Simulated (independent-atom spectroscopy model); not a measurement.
Model calculation of the specular X-ray reflectivity by Parratt recursion with Névot-Croce roughness and Henke factors; no beam divergence or background; θ is the grazing angle of incidence, not 2θ. Photon energy 8047.8 eV (λ = 1.5406 Å).

Question: A film of Pd lies on MgO (density 3.58 g/cm³, roughness 0.41 nm). What thickness, density and surface roughness give this curve?

| θ (°) | log₁₀ R |
| --- | --- |
| 0.1 | -0.02 |
| 0.15 | -0.03 |
| 0.2 | -0.04 |
| 0.25 | -0.05 |
| 0.3 | -0.07 |
| 0.35 | -0.10 |
| 0.4 | -0.16 |
| 0.45 | -0.28 |
| 0.5 | -0.58 |
| 0.55 | -1.23 |
| 0.6 | -1.87 |
| 0.65 | -1.50 |
| 0.7 | -1.43 |
| 0.75 | -1.59 |
| 0.8 | -1.96 |
| 0.85 | -2.59 |
| 0.9 | -2.75 |
| 0.95 | -2.36 |
| 1 | -2.22 |
| 1.05 | -2.26 |
| 1.1 | -2.47 |
| 1.15 | -2.87 |
| 1.2 | -3.40 |
| 1.25 | -3.26 |
| 1.3 | -2.94 |
| 1.35 | -2.82 |
| 1.4 | -2.85 |
| 1.45 | -3.04 |
| 1.5 | -3.38 |
| 1.55 | -3.82 |
| 1.6 | -3.76 |
| 1.65 | -3.46 |
| 1.7 | -3.32 |
| 1.75 | -3.32 |
| 1.8 | -3.46 |
| 1.85 | -3.74 |
| 1.9 | -4.10 |
| 1.95 | -4.17 |
| 2 | -3.92 |
| 2.05 | -3.76 |

Answer: The curve was made with thickness 11.8 nm, density 11.22 g/cm³ and roughness 0.19 nm. In a fit the fringe spacing fixes the thickness, the fringe contrast, and the critical angle where the film's is the higher one, the density, and the decay at high angle the roughness. Three successive clear minima on this grid, from 1.2° to 1.95°, give λ/(2Δsin θ) ≈ 12 nm without a refraction correction.
